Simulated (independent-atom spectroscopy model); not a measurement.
## Ion backscattering of BaSm₂PtO₅

Material: BaSm₂PtO₅, density 8.71 g/cm³ (from a DFT-relaxed cell). Calculated for a thin film: kinematic factor at the mean atomic weight, Rutherford cross section in the laboratory frame with L'Ecuyer screening, area = atoms × cross section. Energy loss, isotope splitting and nuclear resonances are left out, resolution is ideal, and atoms about as light as the ion give no peak.

Conditions: 3 MeV ⁷Li ions, scattering angle 160°.

| energy (keV) | assignment | relative intensity | kinematic factor | cross section (b/sr) |
| --- | --- | --- | --- | --- |
| 482 | O | 2.8 | 0.1607 | 0.0588 |
| 2460 | Ba | 40.8 | 0.8201 | 4.25 |
| 2503 | Sm | 100.0 | 0.8343 | 5.21 |
| 2609 | Pt | 78.9 | 0.8697 | 8.22 |

Question: How do the shares of the listed intensity compare with the atomic fractions?

Answer: Sm: 44.9 % of the intensity, 22.2 % of the atoms; Pt: 35.5 % of the intensity, 11.1 % of the atoms; Ba: 18.3 % of the intensity, 11.1 % of the atoms; O: 1.3 % of the intensity, 55.6 % of the atoms. The Rutherford cross section grows roughly as Z².
